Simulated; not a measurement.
CdAs2:
```
CELL_PARAMETERS angstrom
     -4.07006     4.07006     2.37856
      4.07006    -4.07006     2.37856
      4.07006     4.07006    -2.37856
ATOMIC_POSITIONS crystal
  Cd 0.75000 0.25000 0.50000
  Cd 0.00000 0.00000 0.00000
  As 0.37500 0.56308 0.68808
  As 0.31308 0.12500 0.68808
  As 0.87500 0.68692 0.31192
  As 0.43692 0.62500 0.31192
```

Relaxed with PBE. Special points in fractions of this cell's reciprocal vectors: Γ (0.000, 0.000, 0.000); X (0.000, 0.000, 0.500); M (-0.500, 0.500, 0.500); Z (0.335, 0.335, -0.335); Z0 (-0.335, 0.665, 0.335); P (0.250, 0.250, 0.250); N (0.000, 0.500, 0.000).

### Question
List the band energies nearest the valence-band maximum at these points for the unnamed program at the PBE level (PAW).

### Answer
In eV from the valence-band maximum; about four levels below and three above (degenerate sets whole), none deeper than 8.9 eV; points with the same levels are listed once.

| k | below | above |
|---|---|---|
| Γ | -1.95 -1.91 -0.83 -0.83 | 0.21 2.98 3.22 3.22 |
| X | -1.88 -1.44 -1.25 -0.65 | 1.49 2.02 2.03 |
| M | -0.84 -0.84 -0.44 0.00 | 0.85 1.60 1.60 |
| Z | -1.84 -0.78 -0.76 -0.74 | 0.14 2.20 3.03 |
| P | -1.91 -1.91 -0.58 -0.58 | 2.23 2.23 2.78 2.78 |
| N | -2.23 -1.59 -1.10 -0.71 | 1.96 2.44 2.61 |

Space group I4_122. The workflow started from a Materials Project entry (that database holds measured and hypothetical structures alike); the Crystallography Open Database copy checked does not list it. Its standing as an ambient phase is unchecked. Symmetry was held in the PBE relaxation; its stability against distortions is not shown here. Scalar-relativistic: spin–orbit coupling is off unless named, which matters more the heavier the elements.

Potentials: the earlier of the program's two PAW sets.
